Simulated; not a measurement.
Geometry optimisation: input, command and trajectory.

```yaml
crystal:
  lattice:
    - [-2.2770184702, 2.2770184702, 5.502124799]
    - [2.2770184702, -2.2770184702, 5.502124799]
    - [2.2770184702, 2.2770184702, -5.502124799]
  atoms:
    - { symbol: Ba, position: [0.0, 0.0, 0.0] }
    - { symbol: Cd, position: [0.75, 0.25, 0.5] }
    - { symbol: Cd, position: [0.25, 0.75, 0.5] }
    - { symbol: Ge, position: [0.3867904736, 0.3867904736, 0.0] }
    - { symbol: Ge, position: [0.6132095264, 0.6132095264, 0.0] }
basis:
  ecutwfc: 420
kpoints:
  mp_grid: { grid: [10, 10, 10] }
hamiltonian:
  xc: pbesol
scf:
  occupations: { method: gaussian, width: 0.1 }
output:
  forces: true
  stress: true
  eigenvalues: true
relax:
  adjacent_minimum: "off"
  f_tol: 0.01
  max_steps: 30
  cell: { stress_tol: 0.1, fix: [volume] }
```

```bash
dft run input.yaml --threads 1 --pin off --max-ram 2560MiB --backend cpu --events-out ev --progress --plain --runs-dir out
```

All numbers below come from DFT PBEsol, scalar-relativistic, plane waves, PAW.

The volume is held at 0.94 times that of the relaxed cell.

Of 3 frames 2 are shown, positions in Å and forces in eV/Å; the SCF threshold varies from step to step. Steps run on the plane waves of an earlier cell, with a Pulay correction in the pressure. The basis is chosen afresh for the last frame, the zero of the energies, and at times for earlier ones too; energy and pressure can step there, also at an unchanged geometry. Where two frames share a geometry here, they differ by under 2 meV/atom and 0.3 GPa.

```xyz
5
Lattice="-2.2770 2.2770 5.5021 2.2770 -2.2770 5.5021 2.2770 2.2770 -5.5021" Properties=species:S:1:pos:R:3:forces:R:3 pbc="T T T" step=1 free_energy_over_end_meV_per_atom=0.01 pressure_GPa=3.81
Ba    0.0000    0.0000    0.0000    0.0000    0.0000    0.0000
Cd    0.0000    2.2770    2.7511    0.0000    0.0000    0.0000
Cd    2.2770    0.0000    2.7511    0.0000    0.0000    0.0000
Ge    0.0000    0.0000    4.2563    0.0000    0.0000    0.0212
Ge    0.0000    0.0000    6.7479    0.0000    0.0000   -0.0212
5
Lattice="-2.2767 2.2767 5.5036 2.2767 -2.2767 5.5036 2.2767 2.2767 -5.5036" Properties=species:S:1:pos:R:3:forces:R:3 pbc="T T T" step=3 free_energy_over_end_meV_per_atom=0.00 pressure_GPa=3.80
Ba    0.0000    0.0000    0.0000    0.0000    0.0000    0.0000
Cd    0.0000    2.2767    2.7518    0.0000    0.0000    0.0000
Cd    2.2767    0.0000    2.7518    0.0000    0.0000    0.0000
Ge    0.0000    0.0000    4.2591    0.0000    0.0000    0.0008
Ge    0.0000    0.0000    6.7482    0.0000    0.0000   -0.0008
```

Time: 2.9 min on 1 thread of AMD EPYC 7571 (shared host), peak memory 0.78 GiB.